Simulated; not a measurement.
Consider the following.

Sn (beta-Sn type, space group I4_1/amd)

```yaml
crystal:
  lattice:
    - [-2.91651, 2.91651, 1.57919]
    - [2.91651, -2.91651, 1.57919]
    - [2.91651, 2.91651, -1.57919]
  atoms:
    - { symbol: Sn, position: [0.75000, 0.25000, 0.50000] }
    - { symbol: Sn, position: [0.00000, 0.00000, 0.00000] }
```

In each cell atom 2 (Sn, nearest neighbour Sn at 3.022 Å; its periodic images, 3.16 Å or more away, move with it) moves by s·(0.000, -0.965, 0.261) (towards the nearest neighbour), the rest being held.

Level of theory: PBEsol (plane waves to 420 eV, PAW, scalar-relativistic). k mesh 13×13×13 (Γ-centred), Fermi-Dirac smearing 0.05 eV. The energy includes the smearing's −TS. With partly filled bands, energies and forces of such displacements shift with the k mesh and the smearing. Sn was relaxed with its symmetry unable to fall. ΔE is measured from the undisplaced structure.

The scan covers s from -0.910 to 0.910 Å in 11 points.

Question: Is this a single well or a double well?

Answer: A single well with its minimum at or next to zero displacement.

Question: Is the energy the same for displacements of ±0.910 Å, and if not, which side lies higher?

Answer: Not even: the positive side lies higher at ±0.910 Å. With its periodic images moving along, the atom's site symmetry in this cell is -4m2.

Question: What is the energy change at s = 0.910 Å?

Answer: 4125 meV/cell.

Question: What force acts on the atom along the line at s = -0.910 Å?

Answer: 6.89 eV/Å.

Question: What is the force constant k = d²E/ds² of this move at s = 0?

Answer: 3.58 eV/Å².

(A displaced cell: forces are minus the slopes of the energy, force constants its curvatures, and phonons follow from these.)
